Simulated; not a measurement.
AgI:
```xyz
4
Lattice="4.6503 0.0000 0.0000 -2.3251 4.0272 0.0000 0.0000 0.0000 7.5955" Properties=species:S:1:pos:R:3 pbc="T T T"
Ag     0.0000     2.6848     0.0181
Ag     2.3251     1.3424     3.8158
I      0.0000     2.6848     2.8674
I      2.3251     1.3424     6.6652
```

This is the r²SCAN-relaxed structure. x, y and z are the axes in which the lattice vectors are written.

Q: All from r²SCAN in a plane-wave PAW code, unless another level is named. Predict the Hill bulk and shear moduli.

A: 29.0 and 4.9 GPa.

Q: Predict the highest zone-centre frequency (without LO–TO term).

A: 116 cm⁻¹.

Q: Predict the piezoelectric stress constants (proper, relaxed ions, C/m²).

A: e15 = e24 = -0.11, e31 = e32 = -0.13, e33 = 0.23.

Space group P6_3mc (wurtzite). The cell was relaxed with r²SCAN under the symmetry of its start; of distortions, only those at the zone centre were tested. The run is not spin-polarised. Scalar-relativistic: spin–orbit coupling is off unless named, which matters more the heavier the elements.

Potentials: the earlier of the program's two PAW sets.
